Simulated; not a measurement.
Mass, the two dielectric constants and the optical phonon energy fix how deep a simple donor lies and how strongly polar phonons hold a carrier back.

The reference row is AlN. Crystals with one conduction valley at Γ, taken as parabolic; one longitudinal optical mode (the highest); isotropic averages.

Methods, by column: electron mass: r²SCAN, band-edge curvature, harmonic mean of principal masses; ε∞, ε₀: PBE, linear response, mean over directions (which differ by under 30 %); LO phonon energy: PBE, linear response at the zone centre; gap: HSE06, on its own or a semilocal cell; conduction minimum: r²SCAN, band path. The HSE06 gaps are on its own cell throughout.

Runs started from generated or typed cells of the structure named: NaCl; AlN; MgO. Spin–orbit coupling is left out unless named; in separate runs it moves the gap by CsBr −0.17 eV (r²SCAN), AgI −0.22 eV (r²SCAN).

The figures follow from the printed values by these rules: polar strength s = 1/ε∞ − 1/ε₀; α = s √(13606 meV × m/ħω_LO); donor depth = 13606 meV × m/ε₀²; radius = 0.0529 nm × ε₀/m.

| crystal | electron mass (mₑ) | ε∞ | ε₀ (static) | ħω_LO (meV) | E_g (eV) | conduction minimum | 1/ε∞ − 1/ε₀ | Fröhlich α | donor depth (meV) | donor radius (nm) |
|---|---|---|---|---|---|---|---|---|---|---|
| NaCl (rock salt) | 0.40 | 2.48 | 6.57 | 30 | 6.45 | Γ | ___ | ___ | ___ | ___ |
| AlN (wurtzite), reference | 0.31 | 4.55 | 8.81 | 109 | 5.62 | Γ | 0.1063 | 0.66 | 54 | 1.5 |
| CsBr (CsCl type) | 0.32 | 2.93 | 9.63 | 12 | 5.50 | Γ | ___ | ___ | ___ | ___ |
| AgI (wurtzite) | 0.20 | 5.05 | 7.31 | 14 | 2.53 | Γ | 0.06122 | 0.85 | 51 | 1.9 |
| MgF2 (rutile) | 0.53 | 2.01 | 5.63 | 73 | 9.40 | Γ | ___ | ___ | ___ | ___ |
| MgO (rock salt) | 0.36 | 3.24 | 11.2 | 84 | 6.56 | Γ | 0.2194 | 1.7 | 39 | 1.6 |

Task: Complete the blanks.

Result: 
- CsBr: s = 1/2.93 − 1/9.63 = 0.2375; α = 0.2375 × √(13606 × 0.32/12) = 4.5; donor depth: 13606 × 0.32/9.63² = 47 meV; donor radius: 0.0529 × 9.63/0.32 = 1.6 nm.
- NaCl: s = 1/2.48 − 1/6.57 = 0.2510; α = 0.2510 × √(13606 × 0.40/30) = 3.4; donor depth: 13606 × 0.40/6.57² = 130 meV; donor radius: 0.0529 × 6.57/0.40 = 0.87 nm.
- MgF2: s = 1/2.01 − 1/5.63 = 0.3199; α = 0.3199 × √(13606 × 0.53/73) = 3.2; donor depth: 13606 × 0.53/5.63² = 230 meV; donor radius: 0.0529 × 5.63/0.53 = 0.56 nm.

By Fröhlich α (weakest coupling first): AlN (0.66 ± 0.064), AgI (0.85 ± 0.12), MgO (1.7 ± 0.13), MgF2 (3.2 ± 0.26) ≈ NaCl (3.4 ± 0.28), CsBr (4.5 ± 0.35). The ± follows from allowances picked for this note (electron mass 12 %, ε∞ 3 %, ε₀ 4 %, LO phonon energy 3 %), carried to first order and added in quadrature; ≈ joins neighbours closer than their two ± added in quadrature. On this figure 0 of 5 candidates do clearly better than the reference.

With several polar modes the single highest one understates α. Where the radius is under about 1.5 nm the hydrogenic model fails. HSE06 gaps come from coarse meshes and special points. Where several phases of a formula are at hand, those over 0.1 eV/atom above the lowest were not drawn (by r²SCAN where it compared them, else by the largest value; a layered or molecular lowest phase counts only with a dispersion term); other phases could lie lower still. Crystals of Pb, Bi, Tl or Hg, those whose gap spin–orbit coupling moves by over 0.3 eV, and those of Te, I or Sb with no such test at hand were not drawn. Values belong to the structures named, which need not be the stable ones; other polymorphs differ. The rows are a sample and no shortlist: familiar crystals first, some related and some not, whatever their agreement with measurement; tables with many equal figures were not kept. Limits of the draw: one valley at Γ, gap over 0.5 eV, mass under 2 mₑ, ε₀ under 80 and over 1.02 ε∞; for ε, a gap over 0.5 eV at its level, values under 300, no layered crystals; for masses, a gap over 0.6 eV at their level; no unfamiliar magnets, and cubic perovskites only if shown or known to be stable. As a rule kept out of such tables: 4f compounds, open-shell compounds run without a Hubbard term, cells found unstable in the tests at hand, cells close to a higher symmetry, and runs set to a pressure or over 12 % in volume from the crystal's fullest run.
